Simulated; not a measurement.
## SrGaSi under strain

Level of theory: DFT PBEsol, scalar-relativistic, plane waves, PAW. (420 eV cutoff, 12×12×10 k-mesh, Gaussian smearing of 0.10 eV, no spin polarisation)

Starting point, cell and atoms relaxed:

```yaml
crystal:
  lattice:
    - [4.16471, 0.00000, 0.00000]
    - [-2.08236, 3.60675, 0.00000]
    - [0.00000, 0.00000, 4.62732]
  atoms:
    - { symbol: Sr, position: [0.00000, 0.00000, 0.00000] }
    - { symbol: Ga, position: [0.33333, 0.66667, 0.50000] }
    - { symbol: Si, position: [0.66667, 0.33333, 0.50000] }
```

Deformation: biaxial strain in the a-b plane, with the length and tilt of c and the atoms relaxed, all within the symmetry that the strain leaves. Energies are extrapolated to zero smearing.

```tsv
strain (%)	ΔE (meV/atom)	a (Å)	b (Å)	c (Å)
-6.0	109.0	3.915	3.915	4.793
-4.0	45.1	3.998	3.998	4.739
-2.0	10.4	4.081	4.081	4.683
+0.0	0.0	4.165	4.165	4.627
+2.0	8.9	4.248	4.248	4.568
+4.0	32.8	4.331	4.331	4.520
+6.0	69.7	4.415	4.415	4.477
```

Problem. What stiffness (1/V) d²E/dε² at zero strain does a cubic fit over all points give?

Solution. A cubic fit gives (1/V) d²E/dε² = 344 GPa at zero strain (twice the biaxial modulus).

Problem. How does the free axis c answer a small strain?

Solution. Between the innermost points its strain is -0.62 times the applied one.

Wall times with 3 atoms in the input, where recorded: PBEsol single point, 15 s; PBEsol cell relaxation (6 runs), 42 to 93 s each. They ran on one thread (processor not recorded). Launch command of the longest: `dft run input.yaml --threads 1 --pin off --max-ram 1331MiB --backend cpu --events-out ev --progress --plain --runs-dir out`. Each time covers all that its run computed. The program was a development build.
